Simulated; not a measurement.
Input:

Input:
```yaml
crystal:
  lattice:
    - [-2.560275509, 2.560275509, 5.1412542584]
    - [2.560275509, -2.560275509, 5.1412542584]
    - [2.560275509, 2.560275509, -5.1412542584]
  atoms:
    - { symbol: Be, position: [0.5, 0.5, 0.0] }
    - { symbol: Be, position: [0.25, 0.75, 0.5] }
    - { symbol: Ge, position: [0.0, 0.0, 0.0] }
    - { symbol: Ge, position: [0.75, 0.25, 0.5] }
    - { symbol: P, position: [0.1545441715, 0.125, 0.5295441715] }
    - { symbol: P, position: [0.875, 0.4045441715, 0.0295441715] }
    - { symbol: P, position: [0.5954558285, 0.625, 0.4704558285] }
    - { symbol: P, position: [0.375, 0.8454558285, 0.9704558285] }
kpoints:
  mp_grid: { grid: [8, 8, 8] }
  band_path:
    path:
      - [[0.0, 0.0, 0.0], [0.0, 0.0, 0.5], [0.25, 0.25, 0.25], [0.0, 0.5, 0.0], [0.0, 0.0, 0.0], [0.5, 0.5, -0.5], [0.3119976528, 0.6880023472, -0.3119976528]]  # Γ-X-P-N-Γ-M-S
      - [[-0.3119976528, 0.3119976528, 0.3119976528], [0.0, 0.0, 0.0]]  # S_0-Γ
      - [[0.0, 0.0, 0.5], [-0.1239953057, 0.1239953057, 0.5]]  # X-R
      - [[0.5, 0.5, -0.1239953057], [0.5, 0.5, -0.5]]  # G-M
      - [VBM, CBM]
    npoints: 12
basis: { xc_grid: 2 }
hamiltonian:
  xc: lda
  pseudopotentials: { kind: paw }
scf:
  n_extra_bands: 16
  convergence: { dr2_threshold: 0.0000000001 }
  occupations: { method: fixed }
checkpoint: { write: static.run }
output:
  forces: true
  stress: true
  eigenvalues: true
  cutoff_correction: 700 eV
  dos:
    e_range: [-15.0, 12.0]
    de: 0.05
    nscf_kmesh: { grid: [12, 12, 12] }
    projected: { site_lists: { cell: [Be, Ge, P] } }
```

Output (shortened):

```
Pseudopotential: Be, paw, valence charge 2
Pseudopotential: Ge, paw, valence charge 14
Pseudopotential: P, paw, valence charge 5
Functional definition: SPW92
Crystal: 8 atoms, lattice volume = 134.804 Å³
Basis set: ecut = 420 eV, 2649 PW (Γ), exchange–correlation on 90×90×90 points (8 copies of the dense FFT grid, shifted against one another)
Bands: 42, of which v1, the nominal top of the filled ones, is band 26 counted from 1 (25 counted from 0)
Symmetry: 8 space group operations
Space group: I-42d (ITA 122), of the structure as read, at distance tolerance 5.1e-5 Å
k-points: 59 of 512 (time reversal used)
SCF iter   1: F=—  HF=-11514.057984 eV  |F-HF|=—  |Δ(HF+E_count)|=         —  Δρ=5.04e-3  dr2=3.27e-2  ethr=1.77e-3  ⟨swp⟩=5.7  Hψ=9691  notcnv=0  defer=715
preconditioner: auto → Resta (q_TF=auto, 2.328 Å⁻¹)
SCF iter   2: F=—  HF=-11514.047445 eV  |F-HF|=—  |Δ(HF+E_count)|=   1.05e-2  Δρ=2.46e-3  dr2=5.45e-3  ethr=6.30e-5  ⟨swp⟩=2.3  Hψ=3631  notcnv=0  defer=826
SCF iter   3: F=—  HF=-11514.045927 eV  |F-HF|=—  |Δ(HF+E_count)|=   1.52e-3  Δρ=4.73e-4  dr2=2.12e-4  ethr=1.05e-5  ⟨swp⟩=3.7  Hψ=3532  notcnv=0  defer=826
SCF iter   4: F=—  HF=-11514.045909 eV  |F-HF|=—  |Δ(HF+E_count)|=   1.83e-5  Δρ=1.30e-4  dr2=2.09e-5  ethr=4.07e-7  ⟨swp⟩=2.0  Hψ=3382  notcnv=0  defer=818
SCF iter   5: F=—  HF=-11514.045890 eV  |F-HF|=—  |Δ(HF+E_count)|=   1.95e-5  Δρ=3.71e-5  dr2=2.12e-6  ethr=4.01e-8  ⟨swp⟩=2.0  Hψ=3448  notcnv=0  defer=812
SCF iter   6: F=—  HF=-11514.045904 eV  |F-HF|=—  |Δ(HF+E_count)|=   1.47e-5  Δρ=9.32e-6  dr2=1.45e-7  ethr=4.08e-9  ⟨swp⟩=2.6  Hψ=3713  notcnv=0  defer=806
SCF iter   7: F=—  HF=-11514.045904 eV  |F-HF|=—  |Δ(HF+E_count)|=   2.19e-8  Δρ=1.85e-6  dr2=6.44e-9  ethr=2.80e-10  ⟨swp⟩=2.1  Hψ=2564  notcnv=0  defer=803
SCF iter   8: F=-11514.045904 eV  HF=-11514.045904 eV  |F-HF|=3.09e-11  |Δ(HF+E_count)|=   1.31e-9  Δρ=2.39e-7  dr2=7.19e-11  ethr=1.00e-12  ⟨swp⟩=15.2  Hψ=19886  notcnv=0
SCF 1 converged in 8 iterations: F = -11514.045904 eV  dr2 = 7.19e-11
NSCF: frozen V_eff on 30 k-points
NSCF: frozen V_eff on 30 k-points
NSCF: frozen V_eff on 30 k-points
NSCF: frozen V_eff on 5 k-points
NSCF: frozen V_eff on 5 k-points
NSCF: frozen V_eff on 9 k-points
NSCF: frozen V_eff on 8 k-points
NSCF: frozen V_eff on 5 k-points
NSCF: frozen V_eff on 5 k-points
NSCF: frozen V_eff on 5 k-points
NSCF: frozen V_eff on 5 k-points
NSCF: frozen V_eff on 125 k-points
NSCF: frozen V_eff on 163 k-points
SCF converged after 8 iterations
Free energy (F): -11514.045904 eV
Harris-Foulkes:  -11514.045904 eV  (|F-HF|=3.09e-11)
Internal energy: -11514.045904 eV  (E = F + TS)
E sigma→0 (E₀):  -11514.045904 eV
Estimated correction to a cutoff of 700 eV: -0.008394 eV
Fermi energy:    7.405341 eV
--- Per-component energies (eV) ---
  E_band       = -293.355683
  E_kinetic    = 550.877389
  E_local      = -5802.541861  (includes V_loc(G=0)·N_el)
  E_nonlocal   = 997.744753
  E_hartree    = 2526.347359
  E_xc         = -436.023045
  E_vxc        = -417.639320  (∫ρ·V_xc dr)
  E_paw        = -6155.779908  (= ΣΔE_a)
  E_vpaw       = -674.491950  (= ΣTr[D̂ρ^β])
  E_aug_tail   = 0.000640  (compensation charges beyond the density's cutoff)
  E_ewald      = -3199.017863
  E_core_change = 4.346633  (= ΣΔE_core)
  E_smearing   =  0.000000  (= −TS)
  E_closure    = 0.000000  (closes the sum)
  Σ components = -11514.045904   (vs F -11514.045904, Δ=0.00e0)
  [band-id]    e_kinetic+e_local+e_nonlocal+2·e_hartree+e_vxc+e_vpaw+e_augmentation_tail = -293.355632   (vs E_band -293.355683, Δ=5.11e-5)
--- Forces (eV/Å), atoms counted from 1 ---
  atom   1  Be     0.00000000     0.00000000     0.00000000
  atom   2  Be     0.00000000     0.00000000     0.00000000
  atom   3  Ge     0.00000000     0.00000000     0.00000000
  atom   4  Ge     0.00000000     0.00000000     0.00000000
  atom   5  P      0.00000000     0.00029924     0.00000000
  atom   6  P      0.00029924     0.00000000     0.00000000
  atom   7  P      0.00000000    -0.00029924     0.00000000
  atom   8  P     -0.00029924     0.00000000     0.00000000
  max |Σ_I F_I| component: 3.14e-16 eV/Å
--- Stress (GPa, compression-positive) ---
       -0.011232       0.000000       0.000000
        0.000000      -0.011232       0.000000
        0.000000       0.000000       0.008415
  P = ⅓ Tr σ = -0.0047 GPa (-0.047 kbar)
--- Band table (eV; the first three rows and the last of 59) ---
  k-point 0: bands = ["-17.4914", "-17.4896", "-17.4896", "-17.4825", "-17.4744", "-17.4744", "-17.4541", "-17.4509", "-17.4490", "-17.4453", "-6.2676", "-2.6705", "-2.5258", "-2.5258", "-1.8540", "0.4585", "2.4924", "2.9452", "2.9454", "3.0496", "3.0496", …
  k-point 1: bands = ["-17.4916", "-17.4894", "-17.4886", "-17.4828", "-17.4750", "-17.4749", "-17.4537", "-17.4506", "-17.4490", "-17.4455", "-6.1361", "-2.9590", "-2.7477", "-2.6315", "-1.5057", "0.4845", "2.1728", "2.7423", "3.0050", "3.3855", "3.8000", …
  k-point 2: bands = ["-17.4916", "-17.4890", "-17.4867", "-17.4833", "-17.4768", "-17.4763", "-17.4525", "-17.4499", "-17.4491", "-17.4459", "-5.7554", "-3.5394", "-3.1481", "-2.6501", "-1.1470", "0.2237", "1.8985", "2.4800", "3.5271", "3.9603", "4.4654", …
  k-point 58: bands = ["-17.4928", "-17.4928", "-17.4869", "-17.4869", "-17.4710", "-17.4710", "-17.4546", "-17.4546", "-17.4451", "-17.4451", "-5.1730", "-5.1730", "-2.6397", "-2.6397", "-0.1948", "-0.1948", "3.9169", "3.9169", "3.9382", "3.9382", "4.3398", …
```

Cost: very roughly 2.1 core-minutes on shared cores.

The workflow started from a Materials Project entry (that database holds measured and hypothetical structures alike); the Crystallography Open Database copy checked does not list it. Whether it is the stable phase at ambient conditions was not checked. The cell was relaxed with LDA under the symmetry of its start; its stability against distortions is not shown here. Spin–orbit coupling is left out wherever it is not named.

Potentials: the later of the program's two PAW sets.

The program is a plane-wave DFT code.
